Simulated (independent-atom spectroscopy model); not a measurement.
Calculated for a thin film: kinematic factor at the mean atomic weight, Rutherford cross section in the laboratory frame with L'Ecuyer screening, area = atoms × cross section. Energy loss, isotope splitting and nuclear resonances are left out, resolution is ideal, and atoms about as light as the ion give no peak. Conditions: 1.5 MeV ⁴He ions, scattering angle 170°.

**Question.** Every element of the compound shows at least one peak. Which elements are present, and in what ratio?

```tsv
energy (keV)	relative intensity
544	19.0
746	5.5
849	18.1
1168	100.0
```

In this model the signal per atom, relative to the largest, is 0.0679 for the peak at 544, 0.137 for the peak at 746, 0.226 for the peak at 849, 1.00 for the peak at 1168.

**Answer.** Na₂Si₄Cu₅O₁₄. Assignments: 544 O, 746 Na, 849 Si, 1168 Cu. Intensity over signal per atom gives O 19.0/0.0679 ≈ 280, Na 5.5/0.137 ≈ 40, Si 18.1/0.226 ≈ 80, Cu 100.0/1.00 ≈ 100, in the ratio 14 : 2 : 4 : 5.
